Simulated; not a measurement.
NaYS2 in space group R-3m (No. 166; Na on 3a, Y on 3b, S on 6c) at seven volumes, the unnamed program at the PBEsol level (PAW), shape and atoms relaxed at each. One row is withheld.

```csv
V (Å³/atom),P (GPa),gap on the k-mesh (eV)
20.098,5.55,1.91
20.760,?,?
21.423,1.56,2.07
22.085,0.00,2.14
22.748,-1.31,2.20
23.411,-2.43,2.26
24.073,-3.34,2.31
```

Q: Fit the shown pressures and predict the withheld one.

A: Third-order Birch–Murnaghan: P = (3/2)B₀(x^(7/2) − x^(5/2))[1 + (3/4)(B′ − 4)(x − 1)] with x = (V₀/V)^(2/3). Least squares on the six rows gives V₀ = 22.086 Å³/atom, B₀ = 47.38 GPa, B′ = 4.59. At V = 20.760, x = 1.0421 and P = 3.38 GPa. The run itself gave 3.38 GPa.

Q: Do the same for the gap.

A: A parabola in y = ln(V/V₀) gives E_g = 2.14 + (2.2)y + (-2)y² eV; at y = -0.0619 that is 1.99 eV. The run gave 2.00 eV.

The workflow started from a Materials Project entry (that database holds measured and hypothetical structures alike); the Crystallography Open Database files this formula in space group No. 166, but the cells were not matched. Its standing as an ambient phase is unchecked. The PBEsol relaxation kept the symmetry of its start; its stability against distortions is not shown here. The run is not spin-polarised. Scalar-relativistic: spin–orbit coupling is off unless named, which matters more the heavier the elements.

Potentials: the later of the program's two PAW sets.
